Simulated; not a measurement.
AlPd:
```yaml
crystal:
  lattice:
    - [3.05182, 0.00000, 0.00000]
    - [0.00000, 3.05182, 0.00000]
    - [0.00000, 0.00000, 3.05182]
  atoms:
    - { symbol: Pd, position: [0.00000, 0.00000, 0.00000] }
    - { symbol: Al, position: [0.50000, 0.50000, 0.50000] }
```

Relaxed with r²SCAN.

Q: Map the valence electron density (e/Å³), cut off at 3 on the plane through (0.000, 0.000, 0.000) spanned by u = [1, 0, 0] and v = [0, 1, 1] in lattice vectors, from plane-wave PAW r²SCAN.

A: x is the fraction of u, y of v (the angle between them is 90°; rows are the nearest grid lines); atoms in the plane: Pd at (0.00, 0.00), Al at (0.50, 0.50).
```
|99998210001289999|
|99996210001269999|
|99994100000149999|
|99952100000125999|
|76421100000112467|
|22111000000011122|
|11000000000000011|
|00000000000000000|
|00000000000000000|
|00000000000000000|
|00000000000000000|
|00000000000000000|
|00000000000000000|
|00000000000000000|
|00000000000000000|
|00000000000000000|
|11000000000000011|
|22111000000011122|
|76421100000112467|
|99952100000125999|
|99994100000149999|
|99996210001269999|
|99998210001289999|
```
Scale: ten equal steps from 0.043 (start of '0') to 3.00 (end of '9'), in the order '0123456789'; x runs from 0.000 to 1.00, y from 0.000 (bottom) to 1.00 (top).

The density is the valence pseudo-density with augmentation charge, so density and ELF within about 1 Å of a nucleus are not all-electron values.

Space group Pm-3m (CsCl type). The start of the workflow was typed in or built on a structure type; the Crystallography Open Database copy checked does not list it. Its standing as an ambient phase is unchecked. Symmetry was held in the r²SCAN relaxation; its stability against distortions is not shown here. The run is not spin-polarised.

Potentials: the earlier of the program's two PAW sets.
